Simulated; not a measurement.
RaTe (NiAs-type structure)

Level of theory: DFT, PBEsol, scalar-relativistic, no spin polarisation; plane waves to 600 eV with PAW datasets, 6×6×4 k-mesh, Gaussian smearing of 0.05 eV. The datasets are the program's generated set soft_2.

Space group P6_3/mmc (No. 194). a = 4.942 Å, b = 4.942 Å, c = 8.686 Å, α = 90.00°, β = 90.00°, γ = 120.00°
| atom | site | symmetry | x | y | z |
| --- | --- | --- | --- | --- | --- |
| Ra | 2a | -3m. | 0.0000 | 0.0000 | 0.0000 |
| Te | 2c | -6m2 | 0.3333 | 0.6667 | 0.2500 |

This is a trial structure: the heavier alkaline earths' oxides and chalcogenides take the rock-salt structure.

The cell is relaxed to zero pressure at this level.

The run used a cell of 4 atoms; the mesh refers to it.

| Item | Value |
| --- | --- |
| Volume | 45.94 Å³/atom |
| Formation energy from the elements (0 K, uncorrected) | -1.58 eV/atom |
| Bulk modulus (Birch–Murnaghan) | 29 GPa |

Problem. What does PBEsol give for the band gap?

Solution. 1.83 eV.

Formal charges Ra²⁺, Te²⁻ balance and leave closed shells on every ion, so a band insulator is expected, and the gap is 1.83 eV.

Kohn–Sham gaps of semilocal functionals lie under measured ones, often by a third or more. For elements this heavy, spin–orbit coupling would shift levels and gaps; it isn't included here.

Wall time of the runs with 4 atoms in the input, where recorded: PBEsol fixed-volume relaxation (4 runs), 20 to 28 s each; PBEsol single point, 57 s. They ran on 4 threads (processor not recorded). Launch command: `dft run input.yaml --threads 4 --pin off --max-ram 4096MiB --backend cpu --events-out ev --progress --plain --runs-dir out`. Each time covers all that its run computed. The program was a development build.
